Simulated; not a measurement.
A starting guess for GaMo$_{2}$N:

```
CELL_PARAMETERS angstrom
      2.85500     0.00000     0.00000
     -1.42750     2.47251     0.00000
      0.00000     0.00000    12.79761
ATOMIC_POSITIONS crystal
  Ga 0.33333 0.66667 0.75000
  Ga 0.66667 0.33333 0.25000
  Mo 0.33333 0.66667 0.08600
  Mo 0.66667 0.33333 0.58600
  Mo 0.66667 0.33333 0.91400
  Mo 0.33333 0.66667 0.41400
  N  0.00000 0.00000 0.00000
  N  0.00000 0.00000 0.50000
```
Starting moments (μB, in the order of the atoms Ga Ga Mo Mo Mo Mo N N): 0.0 0.0 2.0 2.0 2.0 2.0 0.0 0.0.

Task: What pressure and largest force component does plane-wave PAW PBE find here?

Result: 58.6 GPa and 3.61 eV/Å.

Task: Cell and atoms are relaxed under the start's symmetry. What changes?

Result: The volume grows by 14.1 % and the energy changes by -372 meV/atom; space group P6_3/mmc. Structure at the end of this first relaxation, on a coarse k-mesh:
```
CELL_PARAMETERS angstrom
      2.87161     0.00000     0.00000
     -1.43581     2.48689     0.00000
      0.00000     0.00000    14.43069
ATOMIC_POSITIONS crystal
  Ga 0.33333 0.66667 0.75000
  Ga 0.66667 0.33333 0.25000
  Mo 0.33333 0.66667 0.09560
  Mo 0.66667 0.33333 0.59560
  Mo 0.66667 0.33333 0.90440
  Mo 0.33333 0.66667 0.40440
  N  0.00000 0.00000 0.00000
  N  0.00000 0.00000 0.50000
```

The start of the workflow was typed in or built on a structure type; neither database checked (COD, Materials Project) lists it. Its standing as an ambient phase is unchecked. The cell was relaxed with PBE under the symmetry of its start; whether a distortion lowers the energy is not shown. The workflow began spin-polarised and lost its moments.

Potentials: the earlier of the program's two PAW sets.
